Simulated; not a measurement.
Hf3N4 (I-43d), relaxed with LDA (plane waves, PAW): a = 6.5966 Å, b = 6.5966 Å, c = 6.5966 Å, α = 90.00°, β = 90.00°, γ = 90.00°.

- gap (eV) = 1.01
- ΔH_f (eV/atom) = -1.91
- B₀ by P(V) fit (GPa) = 264

**Question.** The same phase is relaxed and computed with r²SCAN in the same code. What are the cell and these values now?

**Answer.** a = b = c = 6.708 Å, α = β = γ = 90.00°.

* **gap (eV)**: 1.36
* **ΔH_f (eV/atom)**: -1.78
* **B₀ by P(V) fit (GPa)**: 206

All cells were relaxed under the symmetry of their starts (and spin orders); stability against distortions was not tested throughout. Rows with no word on spin ran without spin polarisation. Spin–orbit coupling is left out wherever it is not named.

Potentials: the later of the program's two PAW sets.

The program is a plane-wave DFT code.

Formation energies count from the lowest solids of the elements computed at the same level, not from gases.
